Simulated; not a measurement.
A run. Input:

Input:
```yaml
crystal:
  lattice:
    - [4.650973732, 0.0, 0.0]
    - [-2.325486866, 4.0278614043, 0.0]
    - [0.0, 0.0, 7.5961736486]
  atoms:
    - { symbol: Ag, position: [0.3333333333, 0.6666666667, 0.0023702098] }
    - { symbol: Ag, position: [0.6666666667, 0.3333333333, 0.5023702098] }
    - { symbol: I, position: [0.3333333333, 0.6666666667, 0.3775297902] }
    - { symbol: I, position: [0.6666666667, 0.3333333333, 0.8775297902] }
kpoints:
  mp_grid: { grid: [7, 7, 4] }
hamiltonian:
  xc: r2scan
  pseudopotentials: { kind: paw }
scf:
  occupations: { method: fixed }
phonons:
  method: dfpt
  response_accuracy: low
  eigenvectors: true
  rigid_motions: translations
  dielectric: true
  raman: true
```

Output (shortened):

```
Pseudopotential: Ag, paw, valence charge 19
Pseudopotential: I, paw, valence charge 17
Functional definition: r2SCAN
Crystal: 4 atoms, lattice volume = 142.303 Å³
Basis set: ecut = 500 eV, 3657 PW (Γ), exchange–correlation on 180×180×300 points (125 copies of the dense FFT grid, shifted against one another)
Bands: 44, of which v1, the nominal top of the filled ones, is band 36 counted from 1 (35 counted from 0)
Symmetry: 12 space group operations
k-points: 60 of 196 (irreducible under 2 space group operations, time reversal used)
SCF iter   1: F=—  HF=-30265.171212 eV  |F-HF|=—  |Δ(HF+E_count)|=         —  Δρ=6.03e-3  dr2=4.74e-2  dr2_τ=6.81e-3  ethr=1.77e-3  ⟨swp⟩=5.2  Hψ=8851  notcnv=0  defer=358
preconditioner: auto → Resta (q_TF=auto, 2.435 Å⁻¹)
SCF iter   2: F=—  HF=-30265.167472 eV  |F-HF|=—  |Δ(HF+E_count)|=   3.74e-3  Δρ=2.68e-3  dr2=4.03e-3  dr2_τ=1.32e-3  ethr=6.58e-5  ⟨swp⟩=3.0  Hψ=4310  notcnv=0  defer=360
SCF iter   3: F=—  HF=-30265.168659 eV  |F-HF|=—  |Δ(HF+E_count)|=   1.19e-3  Δρ=1.18e-3  dr2=1.02e-3  dr2_τ=7.65e-5  ethr=5.59e-6  ⟨swp⟩=2.0  Hψ=2919  notcnv=0  defer=360
SCF iter   4: F=—  HF=-30265.169212 eV  |F-HF|=—  |Δ(HF+E_count)|=   5.53e-4  Δρ=1.86e-4  dr2=8.18e-5  dr2_τ=2.57e-6  ethr=1.42e-6  ⟨swp⟩=2.0  Hψ=3656  notcnv=0  defer=360
SCF iter   5: F=—  HF=-30265.169258 eV  |F-HF|=—  |Δ(HF+E_count)|=   4.59e-5  Δρ=6.43e-5  dr2=6.02e-6  dr2_τ=1.69e-7  ethr=1.14e-7  ⟨swp⟩=2.0  Hψ=3536  notcnv=0  defer=360
SCF iter   6: F=—  HF=-30265.169190 eV  |F-HF|=—  |Δ(HF+E_count)|=   6.82e-5  Δρ=1.06e-5  dr2=3.07e-7  dr2_τ=4.56e-9  ethr=8.36e-9  ⟨swp⟩=2.2  Hψ=4556  notcnv=0  defer=347
SCF iter   7: F=—  HF=-30265.169190 eV  |F-HF|=—  |Δ(HF+E_count)|=   3.39e-7  Δρ=3.79e-6  dr2=2.80e-8  dr2_τ=8.59e-10  ethr=4.26e-10  ⟨swp⟩=2.0  Hψ=4144  notcnv=0  defer=348
SCF iter   8: F=—  HF=-30265.169190 eV  |F-HF|=—  |Δ(HF+E_count)|=   5.97e-9  Δρ=1.69e-6  dr2=3.54e-9  dr2_τ=1.28e-10  ethr=3.88e-11  ⟨swp⟩=2.0  Hψ=4136  notcnv=0  defer=349
SCF iter  10: F=-30265.169190 eV  HF=-30265.169190 eV  |F-HF|=1.09e-11  |Δ(HF+E_count)|=  1.06e-10  Δρ=1.47e-7  dr2=3.23e-11  dr2_τ=1.10e-12  ethr=1.00e-12  ⟨swp⟩=16.8  Hψ=18400  notcnv=0
SCF 1 converged in 10 iterations: F = -30265.169190 eV  dr2 = 3.23e-11
NSCF: frozen V_eff on 6 k-points
DFPT response loops at Γ: preconditioner auto → none (the input reference at scf.mixing.eps_inf says where Resta's filter doesn't serve); β = 0.50 …
── the response to a field inside a basis, on 8×8×4 k-points: an SCF that follows is theirs, and a resumed run solves both again ──
Crystal: 4 atoms, lattice volume = 142.303 Å³
Bands: 37, of which v1, the nominal top of the filled ones, is band 36 counted from 1 (35 counted from 0)
k-points: 40
SCF iter   1: F=—  HF=-30265.084573 eV  |F-HF|=—  |Δ(HF+E_count)|=         —  Δρ=2.15e-4  dr2=2.37e-5  dr2_τ=1.07e-5  ethr=1.00e-1
preconditioner: auto → Resta (q_TF=auto, 2.435 Å⁻¹)
SCF iter   2: F=—  HF=-30265.084601 eV  |F-HF|=—  |Δ(HF+E_count)|=   2.78e-5  Δρ=9.65e-5  dr2=5.52e-6  dr2_τ=1.44e-6  ethr=3.29e-8
SCF iter   3: F=—  HF=-30265.084612 eV  |F-HF|=—  |Δ(HF+E_count)|=   1.14e-5  Δρ=3.49e-5  dr2=1.64e-6  dr2_τ=1.34e-7  ethr=7.67e-9
SCF iter   4: F=—  HF=-30265.084613 eV  |F-HF|=—  |Δ(HF+E_count)|=   7.80e-7  Δρ=7.89e-6  dr2=1.99e-7  dr2_τ=4.02e-9  ethr=2.27e-9
SCF iter   5: F=—  HF=-30265.084613 eV  |F-HF|=—  |Δ(HF+E_count)|=   7.10e-8  Δρ=2.95e-6  dr2=1.90e-8  dr2_τ=5.68e-10  ethr=2.76e-10
SCF iter   6: F=—  HF=-30265.084613 eV  |F-HF|=—  |Δ(HF+E_count)|=   4.12e-8  Δρ=8.56e-7  dr2=1.73e-9  dr2_τ=3.26e-11  ethr=2.64e-11
SCF iter   7: F=-30265.084613 eV  HF=-30265.084613 eV  |F-HF|=1.09e-10  |Δ(HF+E_count)|=   2.24e-9  Δρ=1.57e-7  dr2=6.65e-11  dr2_τ=1.61e-12  ethr=2.41e-12
SCF 1 converged in 7 iterations: F = -30265.084613 eV  dr2 = 6.65e-11
DFPT response loops at Γ: mixed as the last ones told, above
DFPT response loops at Γ: mixed as the last ones told, above
WARN: field response: ε∞ stands inside a basis, on 8×8×4 points …
SCF converged after 10 iterations
Free energy (F): -30265.169190 eV
Harris-Foulkes:  -30265.169190 eV  (|F-HF|=1.09e-11)
Internal energy: -30265.169190 eV  (E = F + TS)
E sigma→0 (E₀):  -30265.169190 eV
Fermi energy:    5.966444 eV
--- Per-component energies (eV) ---
  E_band       = -1658.316016
  E_kinetic    = 1433.424645
  E_local      = -11216.787548  (includes V_loc(G=0)·N_el)
  E_nonlocal   = -11.976232
  E_hartree    = 5301.196079
  E_xc         = -594.558618
  E_vxc        = -799.592358  (∫ρ·V_xc dr)
  E_paw        = -17528.764349  (= ΣΔE_a)
  E_vpaw       = -1719.849427  (= ΣTr[D̂ρ^β])
  E_aug_tail   = 0.000060  (compensation charges beyond the density's cutoff)
  E_vtau       = 54.072887  (kinetic-family band-sum trace: ∫τ·v_τ [+ j·A + Jᵃ·Aᵃ] dr)
  E_ewald      = -7646.830713
  E_core_change = -0.872515  (= ΣΔE_core)
  E_smearing   =  0.000000  (= −TS)
  E_closure    = 0.000000  (closes the sum)
  Σ components = -30265.169190   (vs F -30265.169190, Δ=0.00e0)
  [band-id]    e_kinetic+e_local+e_nonlocal+2·e_hartree+e_vxc+e_vpaw+e_augmentation_tail+e_vtau = -1658.315814   (vs E_band -1658.316016, Δ=2.03e-4)
--- Band table (eV; the first three rows and the last of 60) ---
  k-point 0: bands = ["-86.8599", "-86.8599", "-49.5240", "-49.5240", "-49.5239", "-49.5239", "-49.5239", "-49.5237", "-39.6043", "-39.6041", "-39.6033", "-39.6033", "-39.6033", "-39.6033", "-39.5989", "-39.5989", "-39.5988", "-39.5988", "-7.0001", "-6.7243", …
  k-point 1: bands = ["-86.8599", "-86.8599", "-49.5240", "-49.5240", "-49.5239", "-49.5239", "-49.5238", "-49.5237", "-39.6043", "-39.6041", "-39.6033", "-39.6033", "-39.6033", "-39.6033", "-39.5989", "-39.5989", "-39.5988", "-39.5988", "-6.9612", "-6.7662", …
  k-point 2: bands = ["-86.8599", "-86.8599", "-49.5240", "-49.5240", "-49.5240", "-49.5240", "-49.5238", "-49.5238", "-39.6042", "-39.6042", "-39.6033", "-39.6033", "-39.6033", "-39.6033", "-39.5989", "-39.5989", "-39.5989", "-39.5989", "-6.8652", "-6.8652", …
  k-point 59: bands = ["-86.8599", "-86.8599", "-49.5240", "-49.5240", "-49.5240", "-49.5240", "-49.5238", "-49.5238", "-39.6042", "-39.6041", "-39.6035", "-39.6035", "-39.6033", "-39.6033", "-39.5989", "-39.5989", "-39.5988", "-39.5988", "-6.7515", …
--- Phonons (Γ-DFPT): 4 representative perturbations + reference, on 60 of 196 k-points (Σ response iterations 26) ---
  ASR residual: 1.556e-3 → 0.000e0 eV/Å²; symmetrization residual: 6.400e-4 eV/Å²
  ASR residual per site (eV/Å²): 1.56e-3 1.56e-3 7.85e-4 7.85e-4
  Γ frequencies (cm⁻¹): 0.00 0.00 0.00 17.78 17.78 72.53 96.17 97.51 97.51 103.09 103.09 115.59
  ε∞ (high-frequency dielectric tensor):
        4.563785     0.000000     0.000000
        0.000000     4.563785     0.000000
        0.000000     0.000000     4.643426
  ε⁰ (static dielectric tensor: ions relaxed, cell fixed):
        6.355079     0.000000     0.000000
        0.000000     6.355079     0.000000
        0.000000     0.000000     6.601959
  ε⁰ − ε∞ (ionic part):
        1.791294     0.000000     0.000000
        0.000000     1.791294     0.000000
        0.000000     0.000000     1.958533
  softest optical mode at Γ: 17.78 cm⁻¹; the repairs (sum rule, projections) moved no ω² at Γ by more than (4.83 cm⁻¹)²
  Born effective charges Z* (e; rows j = field, columns β = displacement):
    site 0:
         1.19827    0.00000    0.00000
         0.00000    1.19827    0.00000
         0.00000    0.00000    1.23585
    site 1:
         1.19827    0.00000    0.00000
         0.00000    1.19827    0.00000
         0.00000    0.00000    1.23585
    site 2:
        -1.19827    0.00000    0.00000
         0.00000   -1.19827    0.00000
         0.00000    0.00000   -1.23585
    site 3:
        -1.19827    0.00000    0.00000
         0.00000   -1.19827    0.00000
         0.00000    0.00000   -1.23585
  Z* charge neutrality: 7.786e-3 e pre-enforcement
  solved inside a basis spanned on kpoints, on 8×8×4 k-points transformed towards the longest dipole: ε∞ is read to err by 1.7e-2, Z* by 2.3e-2 e (field_mesh …
  Raman tensors (in the event stream and the table raman_tensors.tsv) …
  optical modes at Γ without the LO–TO term, one row a degenerate level:
      ω (cm⁻¹)  modes    IR ((D/Å)²/amu)  static Raman (Å⁴/amu)  depolarisation
         17.78      2             0.0000                 0.3383           0.750
         72.53      1             0.0000                 0.0000               —
         96.17      1             1.2087                40.2786           0.750
         97.51      2             2.2725                23.3539           0.750
        103.09      2             0.0000                48.0488           0.750
        115.59      1             0.0000                 0.0000               —
  optical modes at Γ + LO–TO along q̂ = [1.0000, 0.0000, 0.0000]:
      ω (cm⁻¹)  modes    IR ((D/Å)²/amu)  static Raman (Å⁴/amu)  depolarisation
         17.78      2             0.0000                 0.3383           0.750
         72.53      1             0.0000                 0.0000               —
         96.17      1             1.2087                40.2786           0.750
         97.51      1             1.1363                11.6770           0.750
        103.09      2             0.0000                48.0488           0.750
        115.06      1             1.1363                 9.1222           0.750
        115.59      1             0.0000                 0.0000               —
  optical modes at Γ + LO–TO along q̂ = [0.0000, 1.0000, 0.0000]:
      ω (cm⁻¹)  modes    IR ((D/Å)²/amu)  static Raman (Å⁴/amu)  depolarisation
         17.78      2             0.0000                 0.3383           0.750
         72.53      1             0.0000                 0.0000               —
         96.17      1             1.2087                40.2786           0.750
         97.51      1             1.1363                11.6770           0.750
        103.09      2             0.0000                48.0488           0.750
        115.06      1             1.1363                 9.1222           0.750
        115.59      1             0.0000                 0.0000               —
  optical modes at Γ + LO–TO along q̂ = [0.0000, 0.0000, 1.0000]:
      ω (cm⁻¹)  modes    IR ((D/Å)²/amu)  static Raman (Å⁴/amu)  depolarisation
         17.78      2             0.0000                 0.3383           0.750
         72.53      1             0.0000                 0.0000               —
         97.51      2             2.2725                23.3539           0.750
        103.09      2             0.0000                48.0488           0.750
        114.68      1             1.2087                33.0680           0.750
        115.59      1             0.0000                 0.0000               —
```

Cost: very roughly 40 core-minutes on shared cores.

Space group P6_3mc (wurtzite). The r²SCAN relaxation kept the symmetry of its start; of distortions, only those at the zone centre were tested. The run is not spin-polarised. Spin–orbit coupling is left out wherever it is not named.

Potentials: the later of the program's two PAW sets.

The program is a plane-wave DFT code.
